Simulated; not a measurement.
Input file for the program:

Input:
```yaml
crystal:
  lattice:
    - [4.4329788156, 0.0, 0.0]
    - [-2.2164894078, 3.8390722688, 0.0]
    - [0.0, 0.0, 6.9226385658]
  atoms:
    - { symbol: Ca, position: [0.0, 0.0, 0.0] }
    - { symbol: I, position: [0.3333333333, 0.6666666667, 0.257447284] }
    - { symbol: I, position: [0.6666666667, 0.3333333333, 0.742552716] }
kpoints:
  mp_grid: { grid: [7, 7, 4] }
hamiltonian:
  xc: pbe
  dispersion: d3bj
  pseudopotentials: { kind: paw }
scf:
  occupations: { method: fixed }
elastic: { mode: relaxed_ion, stencil: two_point, amplitude: 0.005, f_tol: 0.0005 }
```

Output (shortened):

```
Pseudopotential: Ca, paw, valence charge 10
Pseudopotential: I, paw, valence charge 17
Functional definition: PBE
Crystal: 3 atoms, lattice volume = 117.813 Å³
Basis set: ecut = 420 eV, 2321 PW (Γ), exchange–correlation on 60×60×96 points (8 copies of the dense FFT grid, shifted against one another)
Bands: 27, of which v1, the nominal top of the filled ones, is band 22 counted from 1 (21 counted from 0)
Symmetry: 12 space group operations
Space group: P-3m1 (ITA 164), of the structure as read, at distance tolerance 4.9e-5 Å
k-points: 28 of 196
SCF 1 converged in 11 iterations: F = -16848.454366 eV  dr2 = 3.29e-14
relax step   1: F+E_penalty+E_count = -16848.45436593 eV  Δ(F+E_penalty+E_count) = +0.000e0 eV  max|allowed force component| = 1.606e-3 eV/Å  Δτ_max = 0.0000 Å  (11 SCF iters, accepted)
Crystal: 3 atoms, lattice volume = 117.813 Å³
SCF 2 converged in 11 iterations: F = -16848.454366 eV  dr2 = 1.78e-14
relax step   2: F+E_penalty+E_count = -16848.45436637 eV  Δ(F+E_penalty+E_count) = -4.391e-7 eV  max|allowed force component| = 7.989e-4 eV/Å  Δτ_max = 0.0005 Å  (11 SCF iters, accepted)
Crystal: 3 atoms, lattice volume = 117.813 Å³
SCF 3 converged in 7 iterations: F = -16848.454367 eV  dr2 = 1.45e-14
relax step   3: F+E_penalty+E_count = -16848.45436651 eV  Δ(F+E_penalty+E_count) = -1.444e-7 eV  max|allowed force component| = 1.445e-7 eV/Å  Δτ_max = 0.0002 Å  (7 SCF iters, accepted)
Crystal: 3 atoms, lattice volume = 117.813 Å³
SCF 4 converged in 10 iterations: F = -16848.454367 eV  dr2 = 4.77e-16
Crystal: 3 atoms, lattice volume = 117.224 Å³
Basis set: ecut = 420 eV, 2313 PW (Γ), exchange–correlation on 60×60×96 points (8 copies of the dense FFT grid, shifted against one another)
Symmetry: 4 space group operations
k-points: 60 of 196
SCF 5 converged in 12 iterations: F = -16848.453950 eV  dr2 = 2.03e-14
relax step   1: F+E_penalty+E_count = -16848.45394969 eV  Δ(F+E_penalty+E_count) = +0.000e0 eV  max|allowed force component| = 1.896e-2 eV/Å  Δτ_max = 0.0000 Å  (12 SCF iters, accepted)
Crystal: 3 atoms, lattice volume = 117.224 Å³
SCF 6 converged in 9 iterations: F = -16848.454049 eV  dr2 = 2.06e-14
relax step   2: F+E_penalty+E_count = -16848.45404883 eV  Δ(F+E_penalty+E_count) = -9.914e-5 eV  max|allowed force component| = 3.549e-3 eV/Å  Δτ_max = 0.0046 Å  (9 SCF iters, accepted)
Crystal: 3 atoms, lattice volume = 117.224 Å³
SCF 7 converged in 7 iterations: F = -16848.454053 eV  dr2 = 9.78e-14
relax step   3: F+E_penalty+E_count = -16848.45405324 eV  Δ(F+E_penalty+E_count) = -4.408e-6 eV  max|allowed force component| = 1.472e-3 eV/Å  Δτ_max = 0.0009 Å  (7 SCF iters, accepted)
Crystal: 3 atoms, lattice volume = 117.224 Å³
SCF 8 converged in 8 iterations: F = -16848.454054 eV  dr2 = 6.45e-15
relax step   4: F+E_penalty+E_count = -16848.45405421 eV  Δ(F+E_penalty+E_count) = -9.687e-7 eV  max|allowed force component| = 3.846e-4 eV/Å  Δτ_max = 0.0007 Å  (8 SCF iters, accepted)
Crystal: 3 atoms, lattice volume = 117.224 Å³
SCF 9 converged in 5 iterations: F = -16848.454054 eV  dr2 = 9.34e-14
Crystal: 3 atoms, lattice volume = 118.402 Å³
SCF 10 converged in 12 iterations: F = -16848.454007 eV  dr2 = 1.92e-14
relax step   1: F+E_penalty+E_count = -16848.45400658 eV  Δ(F+E_penalty+E_count) = +0.000e0 eV  max|allowed force component| = 1.846e-2 eV/Å  Δτ_max = 0.0000 Å  (12 SCF iters, accepted)
Crystal: 3 atoms, lattice volume = 118.402 Å³
SCF 11 converged in 9 iterations: F = -16848.454108 eV  dr2 = 1.73e-14
relax step   2: F+E_penalty+E_count = -16848.45410770 eV  Δ(F+E_penalty+E_count) = -1.011e-4 eV  max|allowed force component| = 1.224e-3 eV/Å  Δτ_max = 0.0050 Å  (9 SCF iters, accepted)
Crystal: 3 atoms, lattice volume = 118.402 Å³
SCF 12 converged in 7 iterations: F = -16848.454108 eV  dr2 = 6.26e-14
relax step   3: F+E_penalty+E_count = -16848.45410814 eV  Δ(F+E_penalty+E_count) = -4.387e-7 eV  max|allowed force component| = 3.269e-6 eV/Å  Δτ_max = 0.0003 Å  (7 SCF iters, accepted)
Crystal: 3 atoms, lattice volume = 118.402 Å³
SCF 13 converged in 5 iterations: F = -16848.454108 eV  dr2 = 2.13e-14
Crystal: 3 atoms, lattice volume = 117.224 Å³
Basis set: ecut = 420 eV, 2309 PW (Γ), exchange–correlation on 60×60×96 points (8 copies of the dense FFT grid, shifted against one another)
SCF 14 converged in 12 iterations: F = -16848.454002 eV  dr2 = 7.03e-15
relax step   1: F+E_penalty+E_count = -16848.45400191 eV  Δ(F+E_penalty+E_count) = +0.000e0 eV  max|allowed force component| = 2.740e-2 eV/Å  Δτ_max = 0.0000 Å  (12 SCF iters, accepted)
Crystal: 3 atoms, lattice volume = 117.224 Å³
SCF 15 converged in 9 iterations: F = -16848.454169 eV  dr2 = 3.33e-14
relax step   2: F+E_penalty+E_count = -16848.45416933 eV  Δ(F+E_penalty+E_count) = -1.674e-4 eV  max|allowed force component| = 3.882e-4 eV/Å  Δτ_max = 0.0062 Å  (9 SCF iters, accepted)
Crystal: 3 atoms, lattice volume = 117.224 Å³
SCF 16 converged in 5 iterations: F = -16848.454169 eV  dr2 = 2.29e-14
Crystal: 3 atoms, lattice volume = 118.402 Å³
Basis set: ecut = 420 eV, 2333 PW (Γ), exchange–correlation on 60×60×96 points (8 copies of the dense FFT grid, shifted against one another)
SCF 17 converged in 12 iterations: F = -16848.454053 eV  dr2 = 1.83e-14
relax step   1: F+E_penalty+E_count = -16848.45405279 eV  Δ(F+E_penalty+E_count) = +0.000e0 eV  max|allowed force component| = 2.739e-2 eV/Å  Δτ_max = 0.0000 Å  (12 SCF iters, accepted)
Crystal: 3 atoms, lattice volume = 118.402 Å³
SCF 18 converged in 9 iterations: F = -16848.454225 eV  dr2 = 3.19e-14
relax step   2: F+E_penalty+E_count = -16848.45422485 eV  Δ(F+E_penalty+E_count) = -1.721e-4 eV  max|allowed force component| = 7.656e-4 eV/Å  Δτ_max = 0.0061 Å  (9 SCF iters, accepted)
Crystal: 3 atoms, lattice volume = 118.402 Å³
SCF 19 converged in 6 iterations: F = -16848.454225 eV  dr2 = 7.62e-14
relax step   3: F+E_penalty+E_count = -16848.45422498 eV  Δ(F+E_penalty+E_count) = -1.344e-7 eV  max|allowed force component| = 6.726e-7 eV/Å  Δτ_max = 0.0002 Å  (6 SCF iters, accepted)
Crystal: 3 atoms, lattice volume = 118.402 Å³
SCF 20 converged in 5 iterations: F = -16848.454225 eV  dr2 = 3.77e-14
Crystal: 3 atoms, lattice volume = 117.812 Å³
Basis set: ecut = 420 eV, 2327 PW (Γ), exchange–correlation on 60×60×96 points (8 copies of the dense FFT grid, shifted against one another)
SCF 21 converged in 11 iterations: F = -16848.454183 eV  dr2 = 1.77e-14
relax step   1: F+E_penalty+E_count = -16848.45418324 eV  Δ(F+E_penalty+E_count) = +0.000e0 eV  max|allowed force component| = 1.761e-2 eV/Å  Δτ_max = 0.0000 Å  (11 SCF iters, accepted)
Crystal: 3 atoms, lattice volume = 117.812 Å³
SCF 22 converged in 8 iterations: F = -16848.454284 eV  dr2 = 6.57e-14
relax step   2: F+E_penalty+E_count = -16848.45428395 eV  Δ(F+E_penalty+E_count) = -1.007e-4 eV  max|allowed force component| = 8.472e-3 eV/Å  Δτ_max = 0.0039 Å  (8 SCF iters, accepted)
Crystal: 3 atoms, lattice volume = 117.812 Å³
SCF 23 converged in 9 iterations: F = -16848.454314 eV  dr2 = 4.26e-15
relax step   3: F+E_penalty+E_count = -16848.45431398 eV  Δ(F+E_penalty+E_count) = -3.003e-5 eV  max|allowed force component| = 1.354e-3 eV/Å  Δτ_max = 0.0035 Å  (9 SCF iters, accepted)
Crystal: 3 atoms, lattice volume = 117.812 Å³
SCF 24 converged in 7 iterations: F = -16848.454314 eV  dr2 = 6.17e-14
relax step   4: F+E_penalty+E_count = -16848.45431446 eV  Δ(F+E_penalty+E_count) = -4.822e-7 eV  max|allowed force component| = 4.867e-6 eV/Å  Δτ_max = 0.0003 Å  (7 SCF iters, accepted)
Crystal: 3 atoms, lattice volume = 117.812 Å³
SCF 25 converged in 5 iterations: F = -16848.454314 eV  dr2 = 3.51e-14
Crystal: 3 atoms, lattice volume = 117.812 Å³
SCF 26 converged in 11 iterations: F = -16848.454185 eV  dr2 = 1.94e-14
relax step   1: F+E_penalty+E_count = -16848.45418486 eV  Δ(F+E_penalty+E_count) = +0.000e0 eV  max|allowed force component| = 1.739e-2 eV/Å  Δτ_max = 0.0000 Å  (11 SCF iters, accepted)
Crystal: 3 atoms, lattice volume = 117.812 Å³
SCF 27 converged in 9 iterations: F = -16848.454316 eV  dr2 = 1.48e-14
relax step   2: F+E_penalty+E_count = -16848.45431590 eV  Δ(F+E_penalty+E_count) = -1.310e-4 eV  max|allowed force component| = 5.679e-4 eV/Å  Δτ_max = 0.0074 Å  (9 SCF iters, accepted)
Crystal: 3 atoms, lattice volume = 117.812 Å³
SCF 28 converged in 7 iterations: F = -16848.454316 eV  dr2 = 1.83e-14
relax step   3: F+E_penalty+E_count = -16848.45431601 eV  Δ(F+E_penalty+E_count) = -1.105e-7 eV  max|allowed force component| = 3.839e-6 eV/Å  Δτ_max = 0.0002 Å  (7 SCF iters, accepted)
Crystal: 3 atoms, lattice volume = 117.812 Å³
SCF 29 converged in 5 iterations: F = -16848.454316 eV  dr2 = 6.64e-14
SCF converged after 10 iterations
Stability not checked: this state was not tested for a lower state beside it, because too few of the mixer's solves of this state at the end of the SCF gave a …
Free energy (F): -16848.454367 eV
Harris-Foulkes:  -16848.454367 eV  (|F-HF|=0.00e0)
Internal energy: -16848.454367 eV  (E = F + TS)
E sigma→0 (E₀):  -16848.454367 eV
Fermi energy:    4.525774 eV
--- Per-component energies (eV) ---
  E_band       = -937.277067
  E_kinetic    = 655.901073
  E_local      = -4991.277459  (includes V_loc(G=0)·N_el)
  E_nonlocal   = -117.136080
  E_hartree    = 2421.984954
  E_xc         = -393.913486
  E_vxc        = -429.092022  (∫ρ·V_xc dr)
  E_paw        = -10491.987038  (= ΣΔE_a)
  E_vpaw       = -899.642450  (= ΣTr[D̂ρ^β])
  E_aug_tail   = -0.000036  (compensation charges beyond the density's cutoff)
  E_ewald      = -3931.135976
  E_disp       = -0.890318  (pairwise vdW)
  E_smearing   =  0.000000  (= −TS)
  E_closure    =  0.000000  (closes the sum)
  Σ components = -16848.454367   (vs F -16848.454367, Δ=0.00e0)
--- Forces (eV/Å), atoms counted from 1 ---
  atom   1  Ca     0.00000000     0.00000000     0.00000000
  atom   2  I      0.00000000     0.00000000    -0.00000011
  atom   3  I      0.00000000     0.00000000     0.00000011
  max |Σ_I F_I| component: 0.0 eV/Å
--- Stress (GPa, compression-positive) ---
        0.006459       0.000000       0.000000
        0.000000       0.006459       0.000000
        0.000000       0.000000       0.006191
  P = ⅓ Tr σ = 0.0064 GPa (0.064 kbar)
--- Band table (eV; the first three rows and the last of 28) ---
  k-point 0: bands = ["-38.9763", "-38.9763", "-38.9761", "-38.9761", "-38.9720", "-38.9720", "-38.9717", "-38.9717", "-38.9698", "-38.9696", "-35.3421", "-16.3717", "-16.3414", "-16.3414", "-7.0778", "-6.5399", "1.7324", "3.5257", "3.5257", "4.3079", …
  k-point 1: bands = ["-38.9763", "-38.9763", "-38.9761", "-38.9761", "-38.9720", "-38.9720", "-38.9718", "-38.9718", "-38.9697", "-38.9696", "-35.3421", "-16.3718", "-16.3414", "-16.3414", "-7.0101", "-6.6227", "2.0288", "3.5768", "3.5768", "3.9603", …
  k-point 2: bands = ["-38.9763", "-38.9763", "-38.9761", "-38.9761", "-38.9719", "-38.9719", "-38.9718", "-38.9718", "-38.9697", "-38.9697", "-35.3421", "-16.3719", "-16.3414", "-16.3414", "-6.8795", "-6.7682", "2.6272", "3.1447", "3.6417", "3.6417", …
  k-point 27: bands = ["-38.9763", "-38.9762", "-38.9761", "-38.9761", "-38.9719", "-38.9719", "-38.9719", "-38.9718", "-38.9695", "-38.9695", "-35.3395", "-16.3771", "-16.3649", "-16.3568", "-6.5753", "-6.5509", "2.1621", "2.2671", "2.7636", "2.9635", …
--- Elastic constants: 3 strain directions × 2 members + reference (group order 12) ---
  dense FFT box of the reference and of every strained cell: 30×30×48
  strains applied: 11, 33, 23; error gains …
  pairwise dispersion correction: d3bj (s6 = 1.0, s8 = 0.7875, a1 = 0.4289, a2_bohr = 4.4407), with the weights of each atom's references fixed at the …
  reference relaxed by the batch: 3 steps …
  largest displacement 3.6e-4 Å; the constants are those of the deck's cell at these positions:
  atoms:
    - { symbol: Ca, position: [0.0, 0.0, 0.0] }
    - { symbol: I, position: [0.33333333333333326, 0.6666666666666665, 0.25739479748474475] }
    - { symbol: I, position: [0.6666666666666665, 0.33333333333333326, 0.7426052025152552] }
  C = ∂σ_k/∂η_j (tension-positive GPa; Voigt order 11 22 33 23 13 12):
        31.385      8.396      7.304     -2.662      0.000      0.000
         8.396     31.385      7.304      2.662      0.000      0.000
         7.303      7.303     18.929      0.000      0.000      0.000
        -2.662      2.662      0.000      5.922      0.000      0.000
         0.000      0.000      0.000      0.000      5.922     -2.662
         0.000      0.000      0.000      0.000     -2.662     11.495
  reference stress σ⁰ (GPa):     -0.006     -0.006     -0.006      0.000      0.000      0.000
  moduli (Voigt/Reuss/Hill, GPa): K = 14.19/13.35/13.77   G = 8.58/7.11/7.85   E = 19.78   ν = 0.261
  mechanically stable: yes (min eigenvalue of sym C = 4.85 GPa)
  strain η (Voigt 11):  stress-route row diagonal C_11 = 31.39 GPa, energy-path curvature d²(F+E_count+ΔE)/dδ²/Ω₀ = 31.36 GPa
         δ    σ_11 (GPa)             F (eV)   n_scf  n_hpsi   n_pw
    -5.000e-3      -0.1659      -16848.4540542       5   20185   2336   relax 4 steps, max|allowed force component| 3.85e-4 eV/Å
     5.000e-3       0.1480      -16848.4541081       5   20250   2368   relax 3 steps, max|allowed force component| 3.27e-6 eV/Å
  strain η (Voigt 33):  stress-route row diagonal C_33 = 18.93 GPa, energy-path curvature d²(F+E_count+ΔE)/dδ²/Ω₀ = 18.94 GPa
         δ    σ_33 (GPa)             F (eV)   n_scf  n_hpsi   n_pw
    -5.000e-3      -0.1042      -16848.4541693       5    8979   2328   relax 2 steps, max|allowed force component| 3.88e-4 eV/Å
     5.000e-3       0.0851      -16848.4542250       5    9397   2376   relax 3 steps, max|allowed force component| 6.73e-7 eV/Å
  strain η (Voigt 23):  stress-route row diagonal C_44 = 5.92 GPa, energy-path curvature d²(F+E_count+ΔE)/dδ²/Ω₀ = 5.94 GPa
         δ    σ_23 (GPa)             F (eV)   n_scf  n_hpsi   n_pw
    -5.000e-3      -0.0303      -16848.4543145       5   20888   2356   relax 4 steps, max|allowed force component| 4.87e-6 eV/Å
     5.000e-3       0.0289      -16848.4543160       5   19999   2356   relax 3 steps, max|allowed force component| 3.84e-6 eV/Å
```

Cost: about 2.6 core-minutes (a rough figure) on shared cores.

The first step of the workflow began from a Materials Project structure, measured or hypothetical; the Crystallography Open Database files this formula in space group No. 164, but the cells were not matched. Its standing as an ambient phase is unchecked. The PBE+D3(BJ) relaxation kept the symmetry of its start; phonons on a q-mesh show no instability. Scalar-relativistic: spin–orbit coupling is off unless named, which matters more the heavier the elements.

Potentials: the later of the program's two PAW sets.

The program is a plane-wave DFT code.
